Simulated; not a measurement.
Input:

Input:
```yaml
crystal:
  lattice:
    - [-1.9228827466, 1.9228827466, 4.3104287311]
    - [1.9228827466, -1.9228827466, 4.3104287311]
    - [1.9228827466, 1.9228827466, -4.3104287311]
  atoms:
    - { symbol: Ti, position: [0.0, 0.0, 0.0] }
    - { symbol: Al, position: [0.5, 0.5, 0.0] }
    - { symbol: Al, position: [0.75, 0.25, 0.5] }
    - { symbol: Al, position: [0.25, 0.75, 0.5] }
kpoints:
  mp_grid: { grid: [15, 15, 15] }
basis: { xc_grid: 2 }
hamiltonian:
  xc: pbe
  pseudopotentials: { kind: paw }
scf:
  occupations: { method: gaussian, width: 0.1 }
relax:
  f_tol: 0.01
  max_steps: 60
  cell: { stress_tol: 0.015 }
output: { eigenvalues: true }
```

Output (shortened):

```
Pseudopotential: Ti, paw, valence charge 12
Pseudopotential: Al, paw, valence charge 3
Functional definition: PBE
Crystal: 4 atoms, lattice volume = 63.751 Å³
Basis set: ecut = 420 eV, 1299 PW (Γ), exchange–correlation on 72×72×72 points (8 copies of the dense FFT grid, shifted against one another)
Bands: 15, of which v1, the nominal top of the filled ones, is band 11 counted from 1 (10 counted from 0)
Symmetry: 16 space group operations
Space group: I4/mmm (ITA 139), of the structure as read, at distance tolerance 4.0e-5 Å
k-points: 288 of 3375
SCF iter   1: F=—  HF=-4113.767553 eV  |F-HF|=—  |Δ(HF+E_count)|=         —  Δρ=3.30e-3  dr2=1.02e-2  ethr=1.77e-3  ⟨swp⟩=5.4  Hψ=24860  notcnv=0
preconditioner: auto → Kerker (q_TF=auto, 2.267 Å⁻¹)
SCF iter   2: F=—  HF=-4113.766296 eV  |F-HF|=—  |Δ(HF+E_count)|=   1.26e-3  Δρ=1.59e-3  dr2=2.26e-3  ethr=4.86e-5  ⟨swp⟩=1.0  Hψ=6624  notcnv=0
SCF iter   3: F=—  HF=-4113.766029 eV  |F-HF|=—  |Δ(HF+E_count)|=   2.67e-4  Δρ=3.12e-4  dr2=6.54e-5  ethr=1.08e-5  ⟨swp⟩=2.0  Hψ=4991  notcnv=0
SCF iter   4: F=—  HF=-4113.766032 eV  |F-HF|=—  |Δ(HF+E_count)|=   3.47e-6  Δρ=4.23e-5  dr2=1.35e-6  ethr=3.11e-7  ⟨swp⟩=2.3  Hψ=6078  notcnv=0
iter 5 did not close the SCF: its close was put off for the readings that it lacked (scf_convergence_deferred on its scf_iter line)
SCF iter   5: F=-4113.766032 eV  HF=-4113.766032 eV  |F-HF|=6.69e-9  |Δ(HF+E_count)|=   2.20e-7  Δρ=8.64e-6  dr2=3.66e-8  ethr=6.45e-9  ⟨swp⟩=2.4  Hψ=6129  notcnv=0
SCF iter   6: F=-4113.766032 eV  HF=-4113.766032 eV  |F-HF|=1.34e-9  |Δ(HF+E_count)|=   1.30e-9  Δρ=1.55e-6  dr2=2.33e-9  ethr=1.74e-10  ⟨swp⟩=2.6  Hψ=14229  notcnv=0
SCF 1 converged in 6 iterations: F = -4113.766032 eV  dr2 = 2.33e-9
relax step   1: F+E_penalty+E_count = -4113.76603200 eV  Δ(F+E_penalty+E_count) = +0.000e0 eV  max|allowed force component| = 1.735e-18 eV/Å  Δτ_max = 0.0000 Å  P = -0.014 GPa  Ω = 63.751 Å³  (6 SCF iters, dr2 threshold 1.00e-7 eV, accepted)
Crystal: 4 atoms, lattice volume = 63.744 Å³
iter 1 solved again at ethr=2.62e-9 eV; its pass at ethr=3.10e-3 eV (dr2=5.50e-7 eV) is discarded
SCF iter   1: F=—  HF=-4113.766024 eV  |F-HF|=—  |Δ(HF+E_count)|=         —  Δρ=2.57e-5  dr2=6.34e-7  ethr=2.62e-9  ⟨swp⟩=2.0  Hψ=26124  notcnv=0
preconditioner: auto → Kerker (q_TF=auto, 2.267 Å⁻¹)
SCF iter   2: F=—  HF=-4113.766036 eV  |F-HF|=—  |Δ(HF+E_count)|=   1.28e-5  Δρ=1.39e-5  dr2=1.98e-7  ethr=2.62e-9  ⟨swp⟩=1.0  Hψ=4320  notcnv=0
SCF iter   3: F=—  HF=-4113.766036 eV  |F-HF|=—  |Δ(HF+E_count)|=   4.90e-8  Δρ=2.15e-6  dr2=6.52e-9  ethr=9.43e-10  ⟨swp⟩=2.6  Hψ=6091  notcnv=0
iter 4 did not close the SCF: its close was put off for the readings that it lacked (scf_convergence_deferred on its scf_iter line)
SCF iter   4: F=-4113.766036 eV  HF=-4113.766036 eV  |F-HF|=2.01e-10  |Δ(HF+E_count)|=   1.70e-9  Δρ=6.74e-7  dr2=2.98e-10  ethr=3.10e-11  ⟨swp⟩=2.1  Hψ=5676  notcnv=0
iter 5 did not close the SCF: its close was put off for the readings that it lacked (scf_convergence_deferred on its scf_iter line)
SCF iter   5: F=-4113.766036 eV  HF=-4113.766036 eV  |F-HF|=1.82e-12  |Δ(HF+E_count)|=  4.64e-11  Δρ=1.56e-7  dr2=9.30e-12  ethr=1.42e-12  ⟨swp⟩=2.5  Hψ=6635  notcnv=0
SCF iter   6: F=-4113.766036 eV  HF=-4113.766036 eV  |F-HF|=0.00e0  |Δ(HF+E_count)|=  9.09e-13  Δρ=3.02e-8  dr2=4.15e-13  ethr=1.00e-12  ⟨swp⟩=1.0  Hψ=9829  notcnv=0
SCF 2 converged in 6 iterations: F = -4113.766036 eV  dr2 = 4.15e-13
relax step   2: F+E_penalty+E_count = -4113.76603634 eV  Δ(F+E_penalty+E_count) = -4.339e-6 eV  max|allowed force component| = 2.255e-17 eV/Å  Δτ_max = 0.0000 Å  P = -0.001 GPa  Ω = 63.744 Å³  energy of the carried Pulay correction = +2.478e-6 eV  (6 SCF …
Crystal: 4 atoms, lattice volume = 63.743 Å³
iter 1 solved again at ethr=2.03e-10 eV; its pass at ethr=3.10e-3 eV (dr2=4.26e-8 eV) is discarded
SCF iter   1: F=—  HF=-4113.766024 eV  |F-HF|=—  |Δ(HF+E_count)|=         —  Δρ=8.06e-6  dr2=5.31e-8  ethr=2.03e-10  ⟨swp⟩=2.0  Hψ=26129  notcnv=0
preconditioner: auto → Kerker (q_TF=auto, 2.267 Å⁻¹)
SCF iter   2: F=—  HF=-4113.766037 eV  |F-HF|=—  |Δ(HF+E_count)|=   1.29e-5  Δρ=4.42e-6  dr2=1.65e-8  ethr=2.03e-10  ⟨swp⟩=2.0  Hψ=5823  notcnv=0
iter 3 did not close the SCF: its close was put off for the readings that it lacked (scf_convergence_deferred on its scf_iter line)
SCF iter   3: F=-4113.766037 eV  HF=-4113.766037 eV  |F-HF|=2.35e-10  |Δ(HF+E_count)|=   3.59e-9  Δρ=6.33e-7  dr2=4.26e-10  ethr=7.88e-11  ⟨swp⟩=2.6  Hψ=6070  notcnv=0
iter 4 did not close the SCF: its close was put off for the readings that it lacked (scf_convergence_deferred on its scf_iter line)
SCF iter   4: F=-4113.766037 eV  HF=-4113.766037 eV  |F-HF|=4.55e-12  |Δ(HF+E_count)|=  1.06e-10  Δρ=1.40e-7  dr2=1.07e-11  ethr=2.03e-12  ⟨swp⟩=2.1  Hψ=5730  notcnv=0
iter 5 did not close the SCF: its close was put off for the readings that it lacked (scf_convergence_deferred on its scf_iter line)
SCF iter   5: F=-4113.766037 eV  HF=-4113.766037 eV  |F-HF|=0.00e0  |Δ(HF+E_count)|=  1.82e-12  Δρ=3.36e-8  dr2=6.74e-13  ethr=1.00e-12  ⟨swp⟩=1.0  Hψ=4320  notcnv=0
iter 6 did not close the SCF: its close was put off for the readings that it lacked (scf_convergence_deferred on its scf_iter line)
SCF iter   6: F=-4113.766037 eV  HF=-4113.766037 eV  |F-HF|=0.00e0  |Δ(HF+E_count)|=    0.00e0  Δρ=9.90e-9  dr2=5.87e-14  ethr=1.00e-12  ⟨swp⟩=1.0  Hψ=4320  notcnv=0
SCF iter   7: F=-4113.766037 eV  HF=-4113.766037 eV  |F-HF|=9.09e-13  |Δ(HF+E_count)|=    0.00e0  Δρ=1.51e-9  dr2=1.09e-15  ethr=1.00e-12  ⟨swp⟩=1.0  Hψ=9792  notcnv=0
SCF 3 converged in 7 iterations: F = -4113.766037 eV  dr2 = 1.09e-15
relax step   3: F+E_penalty+E_count = -4113.76603703 eV  Δ(F+E_penalty+E_count) = -6.920e-7 eV  max|allowed force component| = 1.735e-18 eV/Å  Δτ_max = 0.0000 Å  P = +0.000 GPa  Ω = 63.743 Å³  energy of the carried Pulay correction = +2.743e-6 eV  (7 SCF …
Crystal: 4 atoms, lattice volume = 63.743 Å³
iter 1 solved again at ethr=6.88e-8 eV; its pass at ethr=3.10e-3 eV (dr2=1.44e-5 eV) is discarded
SCF iter   1: F=—  HF=-4113.766022 eV  |F-HF|=—  |Δ(HF+E_count)|=         —  Δρ=4.38e-7  dr2=9.41e-11  ethr=6.88e-8  ⟨swp⟩=2.6  Hψ=35438  notcnv=0
preconditioner: auto → Kerker (q_TF=auto, 2.267 Å⁻¹)
SCF iter   2: F=—  HF=-4113.766035 eV  |F-HF|=—  |Δ(HF+E_count)|=   1.31e-5  Δρ=2.26e-7  dr2=1.44e-11  ethr=1.00e-12  ⟨swp⟩=3.1  Hψ=8681  notcnv=0
SCF iter   3: F=—  HF=-4113.766035 eV  |F-HF|=—  |Δ(HF+E_count)|=  1.09e-11  Δρ=1.62e-7  dr2=7.56e-12  ethr=1.00e-12  ⟨swp⟩=1.0  Hψ=4320  notcnv=0
iter 4 did not close the SCF: its close was put off for the readings that it lacked (scf_convergence_deferred on its scf_iter line)
SCF iter   4: F=-4113.766035 eV  HF=-4113.766035 eV  |F-HF|=9.09e-13  |Δ(HF+E_count)|=  9.09e-12  Δρ=2.34e-8  dr2=3.10e-13  ethr=1.00e-12  ⟨swp⟩=1.0  Hψ=4320  notcnv=0
iter 5 did not close the SCF: its close was put off for the readings that it lacked (scf_convergence_deferred on its scf_iter line)
SCF iter   5: F=-4113.766035 eV  HF=-4113.766035 eV  |F-HF|=9.09e-13  |Δ(HF+E_count)|=    0.00e0  Δρ=1.38e-8  dr2=1.16e-13  ethr=1.00e-12  ⟨swp⟩=1.0  Hψ=4320  notcnv=0
iter 6 did not close the SCF: its close was put off for the readings that it lacked (scf_convergence_deferred on its scf_iter line)
SCF iter   6: F=-4113.766035 eV  HF=-4113.766035 eV  |F-HF|=0.00e0  |Δ(HF+E_count)|=  9.09e-13  Δρ=8.34e-9  dr2=3.95e-14  ethr=1.00e-12  ⟨swp⟩=1.0  Hψ=4320  notcnv=0
iter 7 did not close the SCF: its close was put off for the readings that it lacked (scf_convergence_deferred on its scf_iter line)
SCF iter   7: F=-4113.766035 eV  HF=-4113.766035 eV  |F-HF|=9.09e-13  |Δ(HF+E_count)|=  9.09e-13  Δρ=4.37e-9  dr2=1.03e-14  ethr=1.00e-12  ⟨swp⟩=1.0  Hψ=4320  notcnv=0
SCF iter   8: F=-4113.766035 eV  HF=-4113.766035 eV  |F-HF|=9.09e-13  |Δ(HF+E_count)|=  1.82e-12  Δρ=9.55e-10  dr2=5.01e-16  ethr=1.00e-12  ⟨swp⟩=2.0  Hψ=11636  notcnv=0
SCF 4 converged in 8 iterations: F = -4113.766035 eV  dr2 = 5.01e-16
relax step   4: F+E_penalty+E_count = -4113.76603544 eV  Δ(F+E_penalty+E_count) = +1.595e-6 eV  max|allowed force component| = 5.204e-18 eV/Å  Δτ_max = 0.0000 Å  P = +0.000 GPa  Ω = 63.743 Å³  stress off target by 3.53e-4 GPa  SCF on the basis re-selected at …
basis re-selected at this cell: Δ(F+E_penalty+E_count) = +1.595e-6 eV, ΔP =  0.000 GPa vs the last step
the relaxation is at rest under the 16 symmetry operations that the run kept from its start: a minimum is not shown …
SCF converged after 8 iterations
Stability not checked: this state was not tested for a lower state beside it, because too few of the mixer's solves of this state at the end of the SCF gave a …
Free energy (F): -4113.766035 eV
Harris-Foulkes:  -4113.766035 eV  (|F-HF|=9.09e-13)
Internal energy: -4113.757439 eV  (E = F + TS)
E sigma→0 (E₀):  -4113.761737 eV
Entropy (-TS):   -0.008597 eV (-2.149 meV/atom)
Fermi energy:    9.488119 eV
--- Per-component energies (eV) ---
  E_band       = -154.561292
  E_kinetic    = 343.025520
  E_local      = -1196.721943  (includes V_loc(G=0)·N_el)
  E_nonlocal   = 40.162422
  E_hartree    = 526.173589
  E_xc         = -217.841854
  E_vxc        = -210.371017  (∫ρ·V_xc dr)
  E_paw        = -2450.613051  (= ΣΔE_a)
  E_vpaw       = -183.003570  (= ΣTr[D̂ρ^β])
  E_aug_tail   = 0.000117  (compensation charges beyond the density's cutoff)
  E_ewald      = -1157.942239
  E_smearing   = -0.008597  (= −TS)
  E_closure    = 0.000000  (closes the sum)
  Σ components = -4113.766035   (vs F -4113.766035, Δ=0.00e0)
  [band-id]    e_kinetic+e_local+e_nonlocal+2·e_hartree+e_vxc+e_vpaw+e_augmentation_tail = -154.561292   (vs E_band -154.561292, Δ=-1.51e-7)
--- Forces (eV/Å), atoms counted from 1 ---
  atom   1  Ti     0.00000000     0.00000000     0.00000000
  atom   2  Al     0.00000000     0.00000000     0.00000000
  atom   3  Al     0.00000000     0.00000000     0.00000000
  atom   4  Al     0.00000000     0.00000000     0.00000000
  max |Σ_I F_I| component: 6.94e-18 eV/Å
--- Stress (GPa, compression-positive) ---
        0.000035       0.000000       0.000000
        0.000000       0.000035       0.000000
        0.000000       0.000000       0.000353
  P = ⅓ Tr σ = 0.0001 GPa (0.001 kbar)
--- Band table (eV; the first three rows and the last of 288) ---
  k-point 0: bands = ["-46.9882", "-23.3049", "-23.3049", "-23.2285", "-0.5356", "6.6304", "6.8779", "8.1165", "8.2804", "8.2804", "10.3097", "11.2005", "11.2005", "11.7164", "11.8420"]
  k-point 1: bands = ["-46.9881", "-23.3060", "-23.3059", "-23.2283", "-0.4437", "6.7078", "6.8273", "7.9895", "8.0130", "8.2709", "9.8880", "11.3013", "11.3337", "11.5511", "12.1096"]
  k-point 2: bands = ["-46.9878", "-23.3092", "-23.3085", "-23.2279", "-0.1703", "6.6839", "6.9239", "7.3632", "7.7648", "8.2502", "9.0689", "11.3755", "11.4907", "11.5061", "12.4619"]
  k-point 287: bands = ["-46.9881", "-23.3063", "-23.3051", "-23.2310", "1.1023", "1.9988", "7.2119", "8.4477", "8.5572", "9.5804", "10.1337", "10.1976", "10.4492", "12.6684", "14.1537"]
--- Relaxed structure (3 steps of the walk, 3 accepted, 1 SCFs on fresh bases) ---
  F+E_penalty+E_count = -4113.76603544 eV   max|allowed force component| = 5.204e-18 eV/Å   (the final SCF, on the basis selected at the relaxed cell)
  cell:  # Å, volume = 63.7430 Å³
    - [-1.9226209780389232, 1.9226209780389232, 4.311067615607392]
    - [1.9226209780389232, -1.9226209780389232, 4.311067615607392]
    - [1.9226209780389232, 1.9226209780389232, -4.311067615607392]
  atoms:
    - { symbol: Ti, position: [0.0, 0.0, 0.0] }
    - { symbol: Al, position: [0.5, 0.5, 0.0] }
    - { symbol: Al, position: [0.75, 0.25, 0.5] }
    - { symbol: Al, position: [0.25, 0.75, 0.5] }
```

Cost: very roughly 70 core-seconds on shared cores.

The cell was relaxed with PBE under the symmetry of its start. No spin polarisation was allowed.

Potentials: the later of the program's two PAW sets.

The program is a plane-wave DFT code.
